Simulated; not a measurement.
A starting guess for InGaSbAs:

```yaml
crystal:
  lattice:
    - [4.29709, 0.00000, 0.00000]
    - [0.00000, 4.29709, 0.00000]
    - [0.00000, 0.00000, 12.15400]
  atoms:
    - { symbol: In, position: [0.00000, 0.00000, 0.00000] }
    - { symbol: As, position: [0.50000, 0.00000, 0.12426] }
    - { symbol: In, position: [0.50000, 0.50000, 0.24852] }
    - { symbol: As, position: [0.00000, 0.50000, 0.37277] }
    - { symbol: Ga, position: [0.00000, 0.00000, 0.49777] }
    - { symbol: Sb, position: [0.50000, 0.00000, 0.62352] }
    - { symbol: Ga, position: [0.50000, 0.50000, 0.74926] }
    - { symbol: Sb, position: [0.00000, 0.50000, 0.87500] }
```

Question: What pressure and largest force component does plane-wave PAW PBE find here?

Answer: 3.9 GPa and 1.50 eV/Å.

Question: Cell and atoms are relaxed under the start's symmetry. What changes?

Answer: The volume grows by 6.4 % and the energy changes by -53 meV/atom; space group Pmm2. Structure at the end of this first relaxation, on a coarse k-mesh:
```yaml
crystal:
  lattice:
    - [4.39718, 0.00000, 0.00000]
    - [0.00000, 4.37658, 0.00000]
    - [0.00000, 0.00000, 12.40743]
  atoms:
    - { symbol: In, position: [0.00000, 0.00000, 0.00857] }
    - { symbol: As, position: [0.50000, 0.00000, 0.13216] }
    - { symbol: In, position: [0.50000, 0.50000, 0.25734] }
    - { symbol: As, position: [0.00000, 0.50000, 0.38200] }
    - { symbol: Ga, position: [0.00000, 0.00000, 0.49063] }
    - { symbol: Sb, position: [0.50000, 0.00000, 0.61515] }
    - { symbol: Ga, position: [0.50000, 0.50000, 0.74083] }
    - { symbol: Sb, position: [0.00000, 0.50000, 0.86440] }
```

The start of the workflow was typed in or built on a structure type; neither database checked (COD, Materials Project) lists it. Whether it is the stable phase at ambient conditions was not checked. The PBE relaxation kept the symmetry of its start; its stability against distortions is not shown here. Spin–orbit coupling is left out wherever it is not named.

Potentials: the earlier of the program's two PAW sets.
